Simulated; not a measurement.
BaZrS$_{3}$:
```xyz
20
Lattice="7.1291 0.0000 0.0000 0.0000 10.0256 0.0000 0.0000 0.0000 7.0388" Properties=species:S:1:pos:R:3 pbc="T T T"
Ba     0.3314     2.5064     0.0691
Ba     6.7977     7.5192     6.9697
Ba     3.2331     7.5192     3.5885
Ba     3.8959     2.5064     3.4503
Zr     0.0000     0.0000     3.5194
Zr     3.5645     0.0000     0.0000
Zr     3.5645     5.0128     0.0000
Zr     0.0000     5.0128     3.5194
S      7.0875     2.5064     3.9613
S      0.0415     7.5192     3.0775
S      3.6061     7.5192     0.4419
S      3.5230     2.5064     6.5969
S      1.5073     9.6963     5.5503
S      5.6218     0.3292     1.4885
S      2.0573     0.3292     2.0309
S      5.0718     9.6963     5.0079
S      5.0718     5.3420     5.0079
S      2.0573     4.6836     2.0309
S      5.6218     4.6836     1.4885
S      1.5073     5.3420     5.5503
```

Relaxed with r²SCAN.

### Question
Map the electron localisation function on the plane through (0.046, 0.250, 0.010) spanned by u = [1, 0, 0] and v = [0, 0, 1] in lattice vectors, from r²SCAN in a plane-wave PAW code.

### Answer
x is the fraction of u, y of v (the angle between them is 90°; rows are the nearest grid lines); atoms in the plane: Ba at (0.00, 0.00), Ba at (0.50, 0.48), S at (0.95, 0.55), S at (0.45, 0.93).
```
|  :#@@#: :*%@@%###%@@@%*-   .+%@@#:  |
|:-#@@@+..=%@@%+   =%@@@#+.   =%@@@#-:|
|#%@@@%=..=%@@%+   =%@@@%+:   -#@@@@%#|
|@@@%*-  .+%@@@@%##@@@@%#+.    .=*%%@@|
|**+=:.  .=#%@@@@@@@@@@%*-.     .:-=+*|
|..       :=*%%@@@@%%#*=:     ........|
|=-:..     :=+*##**+=-:.     :-++***+=|
|@@%%*=.        ......      -*#%@@@@@@|
|@@@%#*-.      .:-=++=-:   .=#%@@@@@@@|
|#@@@%#+:   .=#%@@@@@@@%+. .+%@@@#=:=#|
|=%@@@%+:   :*@@@@%%%@@@%-..=%@@%+   =|
|*%@@%#=.  .+%@@%=   =%@@*..-#@@@*:.:*|
|%@@@%*-   .+%@@%:   :#@@#:.:#%@@%#*#%|
|@@%#+:.    -#@@@*:.:*@@@*. .=#%@@@@@@|
|%%#+-.     .+%@@@%#%@@@%+.  :+#%%%@@%|
|+=:.        .=#%@@@@@@#=.     .-=+*++|
|..           .-*%%@%%*=.       ..:::.|
|                 ...                 |
|                                     |
|%%#*-.        ......           .-+#%%|
|@@@%#-.     .:-=++=-:.        .-*%@@@|
|%%@@@%=.  :=*#%%%%%%#+:.     .+%@@@%%|
|:-#@@@*. .-*%%@@@@@@%#+:     -#@@@#-:|
|  :#@@#: :*%@@%###%@@@%*-   .+%@@#:  |
```
Scale: ten equal steps from -0.002 (start of ' ') to 0.897 (end of '@'), in the order ' .:-=+*#%@'; x runs from 0.000 to 1.00, y from 0.000 (bottom) to 1.00 (top).

The density is the valence pseudo-density with augmentation charge, so density and ELF within about 1 Å of a nucleus are not all-electron values.

Space group Pnma. The cell was relaxed with r²SCAN under the symmetry of its start. The run is not spin-polarised. Spin–orbit coupling is left out wherever it is not named.

Potentials: the later of the program's two PAW sets.
